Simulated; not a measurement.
The relaxed structure here is a generated cell of AlP: the first start was made by placing the elements on the sites of a structure type, and the end was not matched to a known phase here, so it may be hypothetical. Known forms of AlP include space group No. 216.

One stationary structure of AlP. Computed with PBEsol (plane waves to 420 eV, PAW, scalar-relativistic).

```
CELL_PARAMETERS angstrom
      5.34544     0.00000     0.00000
      0.00000     5.05774     0.00000
      0.00000     0.00000     5.41411
ATOMIC_POSITIONS crystal
  Al 0.99748 0.50000 0.74825
  Al 0.50252 0.50000 0.74825
  Al 0.00252 0.50000 0.25175
  Al 0.49748 0.50000 0.25175
  P  0.04184 0.00000 0.80008
  P  0.45816 0.00000 0.80008
  P  0.95816 0.00000 0.19992
  P  0.54184 0.00000 0.19992
```

Q: Find the space group and the Wyckoff positions (tolerance 0.01 Å).

A: Space group Pmma (No. 51); a = 5.3454 Å, b = 5.0577 Å, c = 5.4141 Å, α = 90.00°, β = 90.00°, γ = 90.00°

| atom | site | symmetry | x | y | z |
|---|---|---|---|---|---|
| Al | 4j | .m. | 0.0025 | 0.5000 | 0.2518 |
| P | 4i | .m. | 0.5418 | 0.0000 | 0.1999 |

Q: Give the shortest distances between elements (the closest pairs, up to four, under 3.6 Å).

A: P–P 2.21 Å; Al–P 2.56 Å; Al–Al 2.65 Å.

```yaml
volume_per_atom: 18.30 Å³
density: 2.63 g/cm³
band_gap: zero (metallic)
Density of states at the Fermi level: about 0.28 states/eV/atom (0.05 eV Fermi–Dirac broadening, 9×9×9 k-mesh)
```

No spin polarisation in the result.

The run could not lose the symmetry of its start, so the end can be a saddle point.

It was reached from a disturbed copy of a Pmmm (No. 47) cell, against which it lies -0.05 eV/atom.
